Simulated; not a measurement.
A run. Input:

Input:
```yaml
crystal:
  lattice:
    - [3.5951689773, 0.0, 0.0]
    - [-1.7975844886, 3.1135076652, 0.0]
    - [0.0, 0.0, 5.8058082688]
  atoms:
    - { symbol: Al, position: [0.0, 0.0, 0.0] }
    - { symbol: Al, position: [0.0, 0.0, 0.5] }
    - { symbol: P, position: [0.3333333333, 0.6666666667, 0.25] }
    - { symbol: P, position: [0.6666666667, 0.3333333333, 0.75] }
kpoints:
  mp_grid: { grid: [13, 13, 7] }
basis: { xc_grid: 2 }
hamiltonian:
  xc: pbe
  pseudopotentials: { paw: { folder: ./paw }, kind: paw }
scf:
  occupations: { method: gaussian, width: 0.05 }
relax:
  f_tol: 0.01
  max_steps: 60
  cell: { stress_tol: 0.015 }
output: { eigenvalues: true }
```

Output (shortened):

```
Pseudopotential: Al, paw, valence charge 3
Pseudopotential: P, paw, valence charge 5
Functional definition: PBE
Crystal: 4 atoms, lattice volume = 64.988 Å³
Basis set: ecut = 420 eV, 1243 PW (Γ), exchange–correlation on 50×50×80 points (8 copies of the dense FFT grid, shifted against one another)
Bands: 12, of which v1, the nominal top of the filled ones, is band 8 counted from 1 (7 counted from 0)
Symmetry: 24 space group operations
Space group: P63/mmc (ITA 194), of the structure as read, at distance tolerance 4.0e-5 Å
k-points: 84 of 1183
SCF iter   1: F=—  HF=-2588.197697 eV  |F-HF|=—  |Δ(HF+E_count)|=         —  Δρ=3.72e-2  dr2=1.14e0  ethr=3.10e-3  ⟨swp⟩=7.2  Hψ=8066  notcnv=0
preconditioner: auto → none
SCF iter   2: F=—  HF=-2587.990036 eV  |F-HF|=—  |Δ(HF+E_count)|=   2.08e-1  Δρ=2.18e-2  dr2=3.52e-1  ethr=3.10e-3  ⟨swp⟩=2.2  Hψ=2089  notcnv=0  defer=1
SCF iter   3: F=—  HF=-2587.894220 eV  |F-HF|=—  |Δ(HF+E_count)|=   9.58e-2  Δρ=2.64e-3  dr2=7.64e-3  ethr=2.20e-3  ⟨swp⟩=3.0  Hψ=1873  notcnv=0  defer=3
SCF iter   4: F=—  HF=-2587.892501 eV  |F-HF|=—  |Δ(HF+E_count)|=   1.72e-3  Δρ=5.81e-4  dr2=1.80e-4  ethr=4.77e-5  ⟨swp⟩=2.1  Hψ=1920  notcnv=0  defer=3
SCF iter   5: F=—  HF=-2587.892503 eV  |F-HF|=—  |Δ(HF+E_count)|=   1.91e-6  Δρ=8.96e-5  dr2=3.75e-6  ethr=1.13e-6  ⟨swp⟩=2.2  Hψ=1642  notcnv=0  defer=3
SCF iter   6: F=—  HF=-2587.892510 eV  |F-HF|=—  |Δ(HF+E_count)|=   6.58e-6  Δρ=1.03e-5  dr2=4.58e-8  ethr=6.25e-10  ⟨swp⟩=6.2  Hψ=6386  notcnv=0
SCF iter   7: F=-2587.892510 eV  HF=-2587.892510 eV  |F-HF|=1.18e-10  |Δ(HF+E_count)|=   5.49e-8  Δρ=1.44e-6  dr2=1.57e-9  ethr=2.86e-10  ⟨swp⟩=2.4  Hψ=3687  notcnv=0
SCF 1 converged in 7 iterations: F = -2587.892510 eV  dr2 = 1.57e-9
relax step   1: F+E_penalty+E_count = -2587.89250960 eV  Δ(F+E_penalty+E_count) = +0.000e0 eV  max|allowed force component| = 2.128e-16 eV/Å  Δτ_max = 0.0000 Å  P = -0.047 GPa  Ω = 64.988 Å³  (7 SCF iters, dr2 threshold 1.00e-7 eV, accepted)
Crystal: 4 atoms, lattice volume = 64.981 Å³
iter 1 solved again at ethr=8.46e-7 eV; its pass at ethr=3.10e-3 eV (dr2=1.35e-4 eV) is discarded
SCF iter   1: F=—  HF=-2587.893135 eV  |F-HF|=—  |Δ(HF+E_count)|=         —  Δρ=4.58e-4  dr2=1.04e-4  ethr=8.46e-7  ⟨swp⟩=2.9  Hψ=8046  notcnv=0
preconditioner: auto → none
SCF iter   2: F=—  HF=-2587.893126 eV  |F-HF|=—  |Δ(HF+E_count)|=   9.28e-6  Δρ=2.00e-4  dr2=1.59e-5  ethr=6.48e-7  ⟨swp⟩=2.0  Hψ=1572  notcnv=0
SCF iter   3: F=—  HF=-2587.893128 eV  |F-HF|=—  |Δ(HF+E_count)|=   2.02e-6  Δρ=4.78e-5  dr2=1.35e-6  ethr=9.96e-8  ⟨swp⟩=2.0  Hψ=1593  notcnv=0
SCF iter   4: F=-2587.893128 eV  HF=-2587.893128 eV  |F-HF|=6.34e-9  |Δ(HF+E_count)|=   2.90e-8  Δρ=7.70e-6  dr2=2.95e-8  ethr=2.50e-9  ⟨swp⟩=6.4  Hψ=5196  notcnv=0
SCF 2 converged in 4 iterations: F = -2587.893128 eV  dr2 = 2.95e-8
relax step   2: F+E_penalty+E_count = -2587.89312786 eV  Δ(F+E_penalty+E_count) = -6.183e-4 eV  max|allowed force component| = 9.252e-17 eV/Å  Δτ_max = 0.0000 Å  P = -0.005 GPa  Ω = 64.981 Å³  energy of the carried Pulay correction = +9.212e-7 eV  (4 SCF …
Crystal: 4 atoms, lattice volume = 64.981 Å³
iter 1 solved again at ethr=3.54e-7 eV; its pass at ethr=3.10e-3 eV (dr2=5.66e-5 eV) is discarded
SCF iter   1: F=—  HF=-2587.893126 eV  |F-HF|=—  |Δ(HF+E_count)|=         —  Δρ=8.51e-6  dr2=4.08e-8  ethr=3.54e-7  ⟨swp⟩=3.2  Hψ=11221  notcnv=0
preconditioner: auto → none
SCF iter   2: F=—  HF=-2587.893127 eV  |F-HF|=—  |Δ(HF+E_count)|=   1.70e-6  Δρ=4.65e-6  dr2=9.70e-9  ethr=2.55e-10  ⟨swp⟩=2.4  Hψ=1798  notcnv=0
SCF iter   3: F=—  HF=-2587.893127 eV  |F-HF|=—  |Δ(HF+E_count)|=   2.92e-9  Δρ=2.19e-6  dr2=1.59e-9  ethr=6.06e-11  ⟨swp⟩=2.4  Hψ=1687  notcnv=0
SCF iter   4: F=—  HF=-2587.893127 eV  |F-HF|=—  |Δ(HF+E_count)|=   1.53e-9  Δρ=2.45e-7  dr2=5.99e-11  ethr=9.92e-12  ⟨swp⟩=2.0  Hψ=1679  notcnv=0
SCF iter   5: F=-2587.893127 eV  HF=-2587.893127 eV  |F-HF|=4.55e-13  |Δ(HF+E_count)|=  1.32e-11  Δρ=5.52e-8  dr2=2.07e-12  ethr=1.00e-12  ⟨swp⟩=5.8  Hψ=5901  notcnv=0
SCF 3 converged in 5 iterations: F = -2587.893127 eV  dr2 = 2.07e-12
relax step   3: F+E_penalty+E_count = -2587.89312724 eV  Δ(F+E_penalty+E_count) = +6.205e-7 eV  max|allowed force component| = 9.252e-17 eV/Å  Δτ_max = 0.0000 Å  P = -0.005 GPa  Ω = 64.981 Å³  stress off target by 1.55e-2 GPa  SCF on the basis re-selected at …
basis re-selected at this cell: Δ(F+E_penalty+E_count) = +6.205e-7 eV, ΔP = +0.000 GPa vs the last step
Crystal: 4 atoms, lattice volume = 64.979 Å³
iter 1 solved again at ethr=6.10e-10 eV; its pass at ethr=3.10e-3 eV (dr2=9.76e-8 eV) is discarded
SCF iter   1: F=—  HF=-2587.893127 eV  |F-HF|=—  |Δ(HF+E_count)|=         —  Δρ=1.27e-5  dr2=7.38e-8  ethr=6.10e-10  ⟨swp⟩=2.8  Hψ=7970  notcnv=0
preconditioner: auto → none
SCF iter   2: F=—  HF=-2587.893128 eV  |F-HF|=—  |Δ(HF+E_count)|=   1.43e-6  Δρ=5.71e-6  dr2=1.47e-8  ethr=4.61e-10  ⟨swp⟩=2.0  Hψ=1657  notcnv=0
SCF iter   3: F=—  HF=-2587.893128 eV  |F-HF|=—  |Δ(HF+E_count)|=  6.21e-10  Δρ=1.60e-6  dr2=2.91e-9  ethr=9.17e-11  ⟨swp⟩=2.4  Hψ=1569  notcnv=0
SCF iter   4: F=-2587.893128 eV  HF=-2587.893128 eV  |F-HF|=4.18e-11  |Δ(HF+E_count)|=  9.24e-10  Δρ=4.27e-7  dr2=1.43e-10  ethr=3.75e-12  ⟨swp⟩=4.9  Hψ=3808  notcnv=0
SCF 4 converged in 4 iterations: F = -2587.893128 eV  dr2 = 1.43e-10
relax step   4: F+E_penalty+E_count = -2587.89312804 eV  Δ(F+E_penalty+E_count) = -8.091e-7 eV  max|allowed force component| = 4.950e-16 eV/Å  Δτ_max = 0.0000 Å  P = -0.001 GPa  Ω = 64.979 Å³  energy of the carried Pulay correction = +2.782e-7 eV  (4 SCF …
Crystal: 4 atoms, lattice volume = 64.979 Å³
iter 1 solved again at ethr=3.50e-7 eV; its pass at ethr=3.10e-3 eV (dr2=5.61e-5 eV) is discarded
SCF iter   1: F=—  HF=-2587.893126 eV  |F-HF|=—  |Δ(HF+E_count)|=         —  Δρ=1.98e-6  dr2=3.65e-9  ethr=3.50e-7  ⟨swp⟩=3.2  Hψ=11226  notcnv=0
preconditioner: auto → none
SCF iter   2: F=—  HF=-2587.893127 eV  |F-HF|=—  |Δ(HF+E_count)|=   1.51e-6  Δρ=1.61e-6  dr2=2.79e-9  ethr=2.28e-11  ⟨swp⟩=3.3  Hψ=2294  notcnv=0
SCF iter   3: F=—  HF=-2587.893127 eV  |F-HF|=—  |Δ(HF+E_count)|=  7.08e-10  Δρ=7.69e-7  dr2=5.49e-10  ethr=1.74e-11  ⟨swp⟩=2.0  Hψ=1506  notcnv=0
SCF iter   4: F=—  HF=-2587.893127 eV  |F-HF|=—  |Δ(HF+E_count)|=  1.10e-10  Δρ=1.89e-7  dr2=2.12e-11  ethr=3.43e-12  ⟨swp⟩=2.6  Hψ=1709  notcnv=0
SCF iter   5: F=-2587.893127 eV  HF=-2587.893127 eV  |F-HF|=9.09e-13  |Δ(HF+E_count)|=  3.64e-12  Δρ=3.20e-8  dr2=8.47e-13  ethr=1.00e-12  ⟨swp⟩=5.7  Hψ=5757  notcnv=0
SCF 5 converged in 5 iterations: F = -2587.893127 eV  dr2 = 8.47e-13
relax step   5: F+E_penalty+E_count = -2587.89312712 eV  Δ(F+E_penalty+E_count) = +9.290e-7 eV  max|allowed force component| = 4.788e-16 eV/Å  Δτ_max = 0.0000 Å  P = -0.001 GPa  Ω = 64.979 Å³  stress off target by 4.09e-3 GPa  SCF on the basis re-selected at …
basis re-selected at this cell: Δ(F+E_penalty+E_count) = +9.290e-7 eV, ΔP =  0.000 GPa vs the last step
the relaxation is at rest under the 24 symmetry operations that the run kept from its start: a minimum is not shown …
SCF converged after 5 iterations
Stability not checked: this state was not tested for a lower state beside it, because too few of the mixer's solves of this state at the end of the SCF gave a …
Free energy (F): -2587.893127 eV
Harris-Foulkes:  -2587.893127 eV  (|F-HF|=9.09e-13)
Internal energy: -2587.891384 eV  (E = F + TS)
E sigma→0 (E₀):  -2587.892255 eV
Entropy (-TS):   -0.001743 eV (-0.436 meV/atom)
Fermi energy:    8.081122 eV
--- Per-component energies (eV) ---
  E_band       = 47.032792
  E_kinetic    = 186.540772
  E_local      = -73.081036  (includes V_loc(G=0)·N_el)
  E_nonlocal   = 83.450462
  E_hartree    = 27.594615
  E_xc         = -223.080682
  E_vxc        = -183.061067  (∫ρ·V_xc dr)
  E_paw        = -2054.816835  (= ΣΔE_a)
  E_vpaw       = -22.005569  (= ΣTr[D̂ρ^β])
  E_aug_tail   = -0.000004  (compensation charges beyond the density's cutoff)
  E_ewald      = -534.498674
  E_smearing   = -0.001743  (= −TS)
  E_closure    = 0.000000  (closes the sum)
  Σ components = -2587.893127   (vs F -2587.893127, Δ=0.00e0)
  [band-id]    e_kinetic+e_local+e_nonlocal+2·e_hartree+e_vxc+e_vpaw+e_augmentation_tail = 47.032787   (vs E_band 47.032792, Δ=-5.22e-6)
--- Forces (eV/Å), atoms counted from 1 ---
  atom   1  Al     0.00000000     0.00000000     0.00000000
  atom   2  Al     0.00000000     0.00000000     0.00000000
  atom   3  P      0.00000000     0.00000000     0.00000000
  atom   4  P      0.00000000     0.00000000     0.00000000
  max |Σ_I F_I| component: 5.55e-17 eV/Å
--- Stress (GPa, compression-positive) ---
        0.000935       0.000000       0.000000
        0.000000       0.000935       0.000000
        0.000000       0.000000      -0.004092
  P = ⅓ Tr σ = -0.0007 GPa (-0.007 kbar)
--- Band table (eV; the first three rows and the last of 84) ---
  k-point 0: bands = ["-5.0922", "-2.3547", "0.8034", "7.6002", "7.6002", "7.8510", "7.8510", "8.6615", "10.7367", "11.0535", "13.2689", "13.2689"]
  k-point 1: bands = ["-5.0132", "-2.6527", "1.2459", "7.6266", "7.6266", "7.8555", "7.8555", "7.9713", "10.8592", "11.0685", "12.9598", "12.9598"]
  k-point 2: bands = ["-4.7780", "-3.2586", "2.2817", "6.5860", "7.6950", "7.6950", "7.8585", "7.8585", "10.9979", "11.1006", "12.5196", "12.5196"]
  k-point 83: bands = ["-1.7444", "-1.6498", "1.5061", "1.9773", "2.9991", "3.0291", "7.2786", "7.5736", "9.8766", "10.9690", "11.5116", "11.7392"]
--- Relaxed structure (3 steps of the walk, 3 accepted, 2 SCFs on fresh bases) ---
  F+E_penalty+E_count = -2587.89312712 eV   max|allowed force component| = 4.788e-16 eV/Å   (the final SCF, on the basis selected at the relaxed cell)
  cell:  # Å, volume = 64.9788 Å³
    - [3.604168502837325, -2.893977173631099e-11, -1.7443946596968545e-19]
    - [-1.8020842513936, 3.12130148299132, 0.0]
    - [-2.8170083251521477e-19, 0.0, 5.776050997179479]
  atoms:
    - { symbol: Al, position: [0.0, 0.0, 0.0] }
    - { symbol: Al, position: [0.0, 0.0, 0.5] }
    - { symbol: P, position: [0.3333333333333333, 0.6666666666666667, 0.25] }
    - { symbol: P, position: [0.6666666666666666, 0.33333333333333326, 0.7500000000000001] }
```

Cost: about 19 core-seconds (a rough figure) on shared cores.

Space group P6_3/mmc (NiAs type). The start of the workflow was typed in or built on a structure type; neither database checked (COD, Materials Project) lists it. It is not the phase usual at ambient conditions (space group No. 216). The cell was relaxed with PBE under the symmetry of its start; its stability against distortions is not shown here.

Potentials: the earlier of the program's two PAW sets.

The program is a plane-wave DFT code.
